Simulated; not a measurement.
In₂O₃ (corundum, R-3c), PBEsol (plane waves, PAW). The conduction-band minimum lies at Γ, with 1 equivalent valley. Second derivatives d²E/dk² of the lowest band at one valley (eV·Å²), along Cartesian directions:

| direction | d²E/dk² |
|---|---|
| [100] | 50.12 |
| [010] | 50.11 |
| [001] | 50.83 |
| [110] | 50.11 |
| [101] | 50.48 |
| [011] | 50.48 |

Q: Find the principal effective masses, the density-of-states mass and the conductivity mass.

A: Off-diagonal terms follow from H_xy = H[110] − (H_xx + H_yy)/2, and m*/mₑ = 7.620 eV·Å² over each eigenvalue: 0.15, 0.15, 0.15. One valley's DOS mass (m₁m₂m₃)^(1/3) = 0.15, conductivity mass 3/(Σ 1/mᵢ) = 0.15 mₑ.

Q: What effective density of states Nc follows at 300 K for parabolic valleys?

A: Nc = 2.509e19 × 1 × (0.15)^(3/2) ≈ 1.5e18 cm⁻³.

The workflow started from a Materials Project entry (that database holds measured and hypothetical structures alike); the Crystallography Open Database files this formula in space group No. 167, but the cells were not matched. It is not the phase usual at ambient conditions (space group No. 206). The PBEsol relaxation kept the symmetry of its start; its stability against distortions is not shown here. Spin–orbit coupling is left out wherever it is not named.

Potentials: the later of the program's two PAW sets.

Edges and masses are those of Kohn–Sham bands, whose gap is no quasiparticle gap.
